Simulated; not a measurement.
A run. Input:

Input:
```yaml
crystal:
  lattice:
    - [3.5810935117, 0.0, 0.0]
    - [-1.7905467558, 3.1326443984, 0.0]
    - [0.0, 0.0, 45.0]
  periodic: [true, true, false]
  atoms:
    - { symbol: P, position: [0.3333333333, 0.6666666667, 0.395278181] }
    - { symbol: Si, position: [0.6666666667, 0.3333333333, 0.4166523141] }
    - { symbol: P, position: [0.6666666667, 0.3333333333, 0.4660841947] }
    - { symbol: Hf, position: [0.0, 0.0, 0.5] }
    - { symbol: P, position: [0.3333333333, 0.6666666667, 0.5339158053] }
    - { symbol: Si, position: [0.3333333333, 0.6666666667, 0.5833476859] }
    - { symbol: P, position: [0.6666666667, 0.3333333333, 0.604721819] }
kpoints:
  mp_grid: { grid: [24, 24, 1] }
basis: { xc_grid: 2 }
hamiltonian:
  xc: pbe
  pseudopotentials: { kind: paw }
scf:
  occupations: { method: gaussian, width: 0.05 }
relax:
  f_tol: 0.005
  max_steps: 150
output:
  eigenvalues: true
  stress: true
  write_potential: true
  volumetric_format: []
```

Output (shortened):

```
WARN output.stress: scf.convergence.dr2_threshold = 2.5e-8 eV (the default of a walk held to its f_tol) is looser than the 7e-10 eV advised for a printed …
Pseudopotential: P, paw, valence charge 5
Pseudopotential: Si, paw, valence charge 4
Pseudopotential: Hf, paw, valence charge 26
Functional definition: PBE
Crystal: 7 atoms, lattice volume = 504.823 Å³
Basis set: ecut = 420 eV, 9717 PW (Γ), exchange–correlation on 48×50×640 points (8 copies of the dense FFT grid, shifted against one another)
Bands: 34, of which v1, the nominal top of the filled ones, is band 27 counted from 1 (26 counted from 0)
Symmetry: 4 space group operations
Space group: C2/m (ITA 12), of the structure as read, at distance tolerance 8.0e-5 Å
k-points: 157 of 576
SCF iter   1: F=—  HF=-20018.563910 eV  |F-HF|=—  |Δ(HF+E_count)|=         —  Δρ=2.33e-3  dr2=2.27e-1  ethr=1.77e-3  ⟨swp⟩=15.6  Hψ=43691  notcnv=0  defer=29
preconditioner: auto → LDOS
SCF iter   2: F=—  HF=-20018.561173 eV  |F-HF|=—  |Δ(HF+E_count)|=   2.74e-3  Δρ=2.08e-3  dr2=1.50e-1  ethr=4.21e-4  ⟨swp⟩=4.6  Hψ=12243  notcnv=0  defer=309
SCF iter   3: F=—  HF=-20018.541963 eV  |F-HF|=—  |Δ(HF+E_count)|=   1.92e-2  Δρ=3.14e-4  dr2=2.16e-3  ethr=2.77e-4  ⟨swp⟩=3.5  Hψ=8794  notcnv=0  defer=309
SCF iter   4: F=—  HF=-20018.541783 eV  |F-HF|=—  |Δ(HF+E_count)|=   1.80e-4  Δρ=1.39e-4  dr2=2.50e-4  ethr=4.00e-6  ⟨swp⟩=3.7  Hψ=12762  notcnv=0  defer=309
SCF iter   5: F=—  HF=-20018.541695 eV  |F-HF|=—  |Δ(HF+E_count)|=   8.81e-5  Δρ=4.93e-5  dr2=1.07e-5  ethr=4.64e-7  ⟨swp⟩=2.8  Hψ=9547  notcnv=0  defer=309
SCF iter   6: F=—  HF=-20018.541710 eV  |F-HF|=—  |Δ(HF+E_count)|=   1.47e-5  Δρ=1.46e-5  dr2=1.18e-6  ethr=1.98e-8  ⟨swp⟩=3.3  Hψ=12722  notcnv=0  defer=309
SCF iter   7: F=-20018.541710 eV  HF=-20018.541711 eV  |F-HF|=5.66e-8  |Δ(HF+E_count)|=   4.72e-7  Δρ=5.20e-6  dr2=1.50e-7  ethr=1.16e-9  ⟨swp⟩=28.3  Hψ=77742  notcnv=0
SCF 1 converged in 7 iterations: F = -20018.541710 eV  dr2 = 1.50e-7
relax step   1: F+E_penalty+E_count = -20018.54171044 eV  Δ(F+E_penalty+E_count) = +0.000e0 eV  max|allowed force component| = 1.051e-1 eV/Å  Δτ_max = 0.0000 Å  (7 SCF iters, dr2 threshold 6.25e-7 eV, accepted)
Crystal: 7 atoms, lattice volume = 504.823 Å³
iter 1 solved again at ethr=1.78e-5 eV; its pass at ethr=3.10e-3 eV (dr2=9.60e-3 eV) is discarded
SCF iter   1: F=—  HF=-20018.543581 eV  |F-HF|=—  |Δ(HF+E_count)|=         —  Δρ=1.10e-3  dr2=9.97e-3  ethr=1.78e-5  ⟨swp⟩=3.0  Hψ=19810  notcnv=0  defer=312
preconditioner: auto → LDOS
SCF iter   2: F=—  HF=-20018.542931 eV  |F-HF|=—  |Δ(HF+E_count)|=   6.50e-4  Δρ=4.11e-4  dr2=4.35e-3  ethr=1.78e-5  ⟨swp⟩=3.0  Hψ=9733  notcnv=0  defer=312
SCF iter   3: F=—  HF=-20018.542436 eV  |F-HF|=—  |Δ(HF+E_count)|=   4.95e-4  Δρ=1.45e-4  dr2=7.78e-4  ethr=8.05e-6  ⟨swp⟩=2.8  Hψ=9228  notcnv=0  defer=312
SCF iter   4: F=—  HF=-20018.542346 eV  |F-HF|=—  |Δ(HF+E_count)|=   8.97e-5  Δρ=5.07e-5  dr2=5.34e-5  ethr=1.44e-6  ⟨swp⟩=2.7  Hψ=7545  notcnv=0  defer=312
SCF iter   5: F=—  HF=-20018.542234 eV  |F-HF|=—  |Δ(HF+E_count)|=   1.12e-4  Δρ=1.54e-5  dr2=1.99e-6  ethr=9.88e-8  ⟨swp⟩=3.0  Hψ=9294  notcnv=0  defer=312
iter 6 did not close the SCF: its close was put off until two iterations running show no level that it waits for move by more than its bar …
SCF iter   6: F=-20018.542235 eV  HF=-20018.542235 eV  |F-HF|=8.23e-8  |Δ(HF+E_count)|=   1.10e-6  Δρ=4.60e-6  dr2=1.09e-7  ethr=1.28e-9  ⟨swp⟩=27.5  Hψ=75004  notcnv=0
iter 7 did not close the SCF: its close was put off until two iterations running show no level that it waits for move by more than its bar …
SCF iter   7: F=-20018.542235 eV  HF=-20018.542235 eV  |F-HF|=1.15e-8  |Δ(HF+E_count)|=   1.46e-7  Δρ=2.02e-6  dr2=1.93e-8  ethr=2.02e-10  ⟨swp⟩=11.3  Hψ=50904  notcnv=0
SCF iter   8: F=-20018.542235 eV  HF=-20018.542235 eV  |F-HF|=7.71e-9  |Δ(HF+E_count)|=   1.03e-8  Δρ=5.43e-7  dr2=1.13e-9  ethr=3.57e-11  ⟨swp⟩=11.1  Hψ=51016  notcnv=0
SCF 2 converged in 8 iterations: F = -20018.542235 eV  dr2 = 1.13e-9
relax step   2: F+E_penalty+E_count = -20018.54223484 eV  Δ(F+E_penalty+E_count) = -5.244e-4 eV  max|allowed force component| = 1.025e-1 eV/Å  Δτ_max = 0.0279 Å  (8 SCF iters, dr2 threshold 6.91e-7 eV, accepted)
Crystal: 7 atoms, lattice volume = 504.823 Å³
SCF iter   1: F=—  HF=-20018.543878 eV  |F-HF|=—  |Δ(HF+E_count)|=         —  Δρ=4.80e-4  dr2=1.94e-3  ethr=3.47e-5  ⟨swp⟩=3.0  Hψ=12384  notcnv=0  defer=310
preconditioner: auto → LDOS
SCF iter   2: F=—  HF=-20018.543692 eV  |F-HF|=—  |Δ(HF+E_count)|=   1.86e-4  Δρ=1.82e-4  dr2=8.47e-4  ethr=3.60e-6  ⟨swp⟩=3.2  Hψ=11129  notcnv=0  defer=310
SCF iter   3: F=—  HF=-20018.543612 eV  |F-HF|=—  |Δ(HF+E_count)|=   8.00e-5  Δρ=6.31e-5  dr2=1.45e-4  ethr=1.57e-6  ⟨swp⟩=2.9  Hψ=9096  notcnv=0  defer=310
SCF iter   4: F=—  HF=-20018.543496 eV  |F-HF|=—  |Δ(HF+E_count)|=   1.16e-4  Δρ=2.33e-5  dr2=1.23e-5  ethr=2.68e-7  ⟨swp⟩=3.0  Hψ=8386  notcnv=0  defer=310
SCF iter   5: F=-20018.543494 eV  HF=-20018.543494 eV  |F-HF|=1.31e-7  |Δ(HF+E_count)|=   1.91e-6  Δρ=7.60e-6  dr2=4.81e-7  ethr=1.22e-9  ⟨swp⟩=24.7  Hψ=74988  notcnv=0
SCF 3 converged in 5 iterations: F = -20018.543494 eV  dr2 = 4.81e-7
  Residual-converged pass: ⟨swp⟩=1.0  Hψ=5966  notcnv=0  max |occ|·‖R‖ = 7.1e-9 eV (tolerance 1.0e-8 eV)  dr2=4.81e-7  dr2_onsite=6.61e-9  max |Δocc| = 2.2e-10
relax step   3: F+E_penalty+E_count = -20018.54349425 eV  Δ(F+E_penalty+E_count) = -1.259e-3 eV  max|allowed force component| = 1.109e-2 eV/Å  Δτ_max = 0.0107 Å  (5 SCF iters, dr2 threshold 6.57e-7 eV, accepted)
Crystal: 7 atoms, lattice volume = 504.823 Å³
SCF iter   1: F=—  HF=-20018.543609 eV  |F-HF|=—  |Δ(HF+E_count)|=         —  Δρ=6.33e-5  dr2=1.59e-5  ethr=5.23e-7  ⟨swp⟩=2.1  Hψ=11103  notcnv=0  defer=4
preconditioner: auto → LDOS
SCF iter   2: F=—  HF=-20018.543511 eV  |F-HF|=—  |Δ(HF+E_count)|=   9.80e-5  Δρ=2.22e-5  dr2=4.77e-6  ethr=2.94e-8  ⟨swp⟩=4.2  Hψ=13320  notcnv=0  defer=4
SCF iter   3: F=—  HF=-20018.543510 eV  |F-HF|=—  |Δ(HF+E_count)|=   1.04e-6  Δρ=6.22e-6  dr2=8.45e-7  ethr=8.83e-9  ⟨swp⟩=2.5  Hψ=9237  notcnv=0  defer=4
SCF iter   4: F=—  HF=-20018.543510 eV  |F-HF|=—  |Δ(HF+E_count)|=   1.19e-7  Δρ=2.33e-6  dr2=9.66e-8  ethr=1.56e-9  ⟨swp⟩=3.0  Hψ=8888  notcnv=0  defer=4
SCF iter   5: F=-20018.543510 eV  HF=-20018.543510 eV  |F-HF|=7.93e-9  |Δ(HF+E_count)|=   1.22e-8  Δρ=6.04e-7  dr2=2.63e-9  ethr=4.63e-11  ⟨swp⟩=20.5  Hψ=59419  notcnv=0
SCF 4 converged in 5 iterations: F = -20018.543510 eV  dr2 = 2.63e-9
relax step   4: F+E_penalty+E_count = -20018.54350996 eV  Δ(F+E_penalty+E_count) = -1.572e-5 eV  max|allowed force component| = 6.577e-4 eV/Å  Δτ_max = 0.0018 Å  (5 SCF iters, accepted)
the relaxation is at rest under the 4 symmetry operations that the run kept from its start: a minimum is not shown …
SCF converged after 5 iterations
Stability not checked: this state was not tested for a lower state beside it, because too few of the mixer's solves of this state at the end of the SCF gave a …
Free energy (F): -20018.543510 eV
Harris-Foulkes:  -20018.543510 eV  (|F-HF|=7.93e-9)
Internal energy: -20018.541415 eV  (E = F + TS)
E sigma→0 (E₀):  -20018.542462 eV
Entropy (-TS):   -0.002095 eV (-0.299 meV/atom)
Fermi energy:    -4.997933 eV
--- Per-component energies (eV) ---
  E_band       = -919.407507
  E_kinetic    = 785.782071
  E_local      = -202460.962413  (includes V_loc(G=0)·N_el)
  E_nonlocal   = -1057.416699
  E_hartree    = 100513.911755
  E_xc         = -656.559801
  E_vxc        = -602.928591  (∫ρ·V_xc dr)
  E_paw        = -10230.341418  (= ΣΔE_a)
  E_vpaw       = 1388.286772  (= ΣTr[D̂ρ^β])
  E_aug_tail   = 0.000024  (compensation charges beyond the density's cutoff)
  E_ewald      = 93087.045065
  E_smearing   = -0.002095  (= −TS)
  E_closure    = 0.000000  (closes the sum)
  Σ components = -20018.543510   (vs F -20018.543510, Δ=0.00e0)
  [band-id]    e_kinetic+e_local+e_nonlocal+2·e_hartree+e_vxc+e_vpaw+e_augmentation_tail = -919.415325   (vs E_band -919.407507, Δ=-7.82e-3)
--- Forces (eV/Å), atoms counted from 1 ---
  atom   1  P      0.00000000    -0.00007349    -0.00003620
  atom   2  Si     0.00000000     0.00025457     0.00055133
  atom   3  P      0.00000000     0.00026104    -0.00065772
  atom   4  Hf     0.00000000     0.00000000     0.00000000
  atom   5  P      0.00000000    -0.00026104     0.00065772
  atom   6  Si     0.00000000    -0.00025457    -0.00055133
  atom   7  P      0.00000000     0.00007349     0.00003620
  max |Σ_I F_I| component: 0.0 eV/Å
--- 2D stress c σ (N/m, compression-positive) ---
        1.655786       0.000000       0.000000
        0.000000       0.468485       0.000000
        0.000000       0.000000       0.000000
  P = ½ c Tr σ = 1.0621 N/m
--- Band table (eV; the first three rows and the last of 157) ---
  k-point 0: bands = ["-66.8928", "-35.5606", "-35.5565", "-35.5464", "-18.5022", "-18.4483", "-16.9224", "-16.8628", "-16.8588", "-16.8552", "-16.8540", "-16.8361", "-16.8354", "-16.6436", "-15.4534", "-11.9020", "-10.2144", "-7.9656", "-7.1779", "-7.0972", …
  k-point 1: bands = ["-66.8927", "-35.5641", "-35.5573", "-35.5459", "-18.4803", "-18.4269", "-16.9216", "-16.8626", "-16.8592", "-16.8571", "-16.8538", "-16.8361", "-16.8356", "-16.6187", "-15.4468", "-11.8837", "-10.2202", "-7.9509", "-7.2695", "-7.1002", …
  k-point 2: bands = ["-66.8924", "-35.5744", "-35.5597", "-35.5441", "-18.4149", "-18.3628", "-16.9192", "-16.8628", "-16.8604", "-16.8601", "-16.8533", "-16.8363", "-16.8363", "-16.5467", "-15.4271", "-11.8309", "-10.2402", "-7.9162", "-7.5853", "-7.4476", …
  k-point 156: bands = ["-66.8853", "-35.7319", "-35.6472", "-35.5074", "-16.8844", "-16.8821", "-16.8800", "-16.8574", "-16.8474", "-16.8421", "-16.8362", "-16.3582", "-16.3557", "-15.1354", "-15.1218", "-12.5981", "-12.5536", "-10.0974", "-9.9634", …
--- Relaxed structure (4 steps of the walk, 4 accepted, 0 SCFs on fresh bases) ---
  F+E_penalty+E_count = -20018.54350996 eV   max|allowed force component| = 6.577e-4 eV/Å
  cell:  # Å, volume = 504.8232 Å³
    - [3.5810935117, -2.8578888996490995e-11, 0.0]
    - [-1.790546755825, 3.1326443984142895, 0.0]
    - [0.0, 0.0, 45.0]
  atoms:
    - { symbol: P, position: [0.33579552451456773, 0.6715910490291357, 0.3949746730341198] }
    - { symbol: Si, position: [0.6683907307290141, 0.33678146145802823, 0.41648488568178715] }
    - { symbol: P, position: [0.6676596452780428, 0.33531929055608534, 0.46589141955906843] }
    - { symbol: Hf, position: [1.1866219457342886e-19, 2.37324389150423e-19, 0.5] }
    - { symbol: P, position: [0.3323403547219573, 0.6646807094439148, 0.5341085804409317] }
    - { symbol: Si, position: [0.3316092692709859, 0.6632185385419719, 0.5835151143182128] }
    - { symbol: P, position: [0.6642044754854322, 0.3284089509708644, 0.6050253269658802] }
```

Cost: very roughly 8 core-minutes on shared cores.

This run is a variant of the relaxed cell: strain -1 % along x, +0 % along y, atoms relaxed.

The layer was typed in or built on a layer type; whether it exists free-standing was not checked. The strained cell keeps its size and symmetry.

Potentials: the later of the program's two PAW sets.

The program is a plane-wave DFT code.
